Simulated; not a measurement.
A starting guess for Pt:

```xyz
1
Lattice="2.5645 0.0000 0.0000 0.0000 2.5645 0.0000 0.0000 0.0000 2.5645" Properties=species:S:1:pos:R:3 pbc="T T T"
Pt     0.0000     0.0000     0.0000
```

**Question.** What pressure does the unnamed program at the PBEsol level (PAW) find here?

**Answer.** 5.9 GPa.

**Question.** Cell and atoms are relaxed under the start's symmetry. What changes?

**Answer.** The volume grows by 2.5 % and the energy changes by -8 meV/atom; space group Pm-3m. Structure at the end of this first relaxation, on a 13 × 13 × 13 k-mesh:
```xyz
1
Lattice="2.5861 0.0000 0.0000 0.0000 2.5861 0.0000 0.0000 0.0000 2.5861" Properties=species:S:1:pos:R:3 pbc="T T T"
Pt     0.0000     0.0000     0.0000
```

A made-up cell: these elements were put on the sites of a structure type; neither database checked (COD, Materials Project) lists it. It is not the phase usual at ambient conditions (space group No. 225). The cell was relaxed with PBEsol under the symmetry of its start; whether a distortion lowers the energy is not shown. No spin polarisation was allowed. Scalar-relativistic: spin–orbit coupling is off unless named, which matters more the heavier the elements.

Potentials: the earlier of the program's two PAW sets. The files were generated under PBE; for other functionals the program regenerates the frozen cores, and for LDA and PBEsol the local potential too.
